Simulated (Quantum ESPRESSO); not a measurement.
Field gradients of K3ScF6 from PBE PAW (JTH datasets; density from pw.x of a modified build of Quantum ESPRESSO, gradients reconstructed from it by a script), 22.5 Ha, k-mesh 5×5×5 through Γ:

```xyz
10
Lattice="0.0000 4.4319 4.5662 4.4319 0.0000 4.5662 4.4319 4.4319 0.0000" Properties=species:S:1:pos:R:3 pbc="T T T"
K      6.6478     6.6478     6.8493
K      2.2159     2.2159     2.2831
K      4.4319     4.4319     4.5662
Sc     0.0000     0.0000     0.0000
F      2.0015     4.4319     4.5662
F      6.8622     4.4319     4.5662
F      4.4319     2.0015     4.5662
F      4.4319     6.8622     4.5662
F      4.4319     4.4319     2.0341
F      4.4319     4.4319     7.0982
```
The cell was made here from a computed Materials Project entry: strained by +2 % along the cube axis and by -1 % across it, atoms relaxed (PBE without dispersion, pw.x of Quantum ESPRESSO, symmetry kept). The parent is K3ScF6 in Fm-3m; whether this form has been observed was not checked. Stability against distortions was not tested. The run has no spin polarisation.

Vzz is the sum of three terms, each taken along its main axis: the smooth valence density, the ions (nucleus and frozen core) with the augmentation charges of all other spheres, and the all-electron minus smooth density in the atom's own sphere. The split hangs on the datasets.  Cores are frozen. Against all-electron runs on small test molecules, this scheme's |Vzz| missed by +10 % on K, −11 % on Sc, −6 to +4 % (−29 % in KF) on F.

```csv
site,smooth valence density,ions and other spheres,own sphere,Vzz (a.u.)
K2 (atom 3),0.043,-0.033,…,…
Sc (atom 4),0.023,-0.023,…,…
"F1 (atoms 5, 6, 7, 8)",-0.369,0.399,…,…
"F2 (atoms 9, 10)",-0.327,0.362,…,…
```

Task: Complete the blanks.

Result: 
- K2 (atom 3), own sphere: 0.141
- K2 (atom 3), Vzz (a.u.): 0.151
- Sc (atom 4), own sphere: 0.135
- Sc (atom 4), Vzz (a.u.): 0.134
- F1 (atoms 5, 6, 7, 8), own sphere: 0.038
- F1 (atoms 5, 6, 7, 8), Vzz (a.u.): 0.068
- F2 (atoms 9, 10), own sphere: 0.088
- F2 (atoms 9, 10), Vzz (a.u.): 0.122
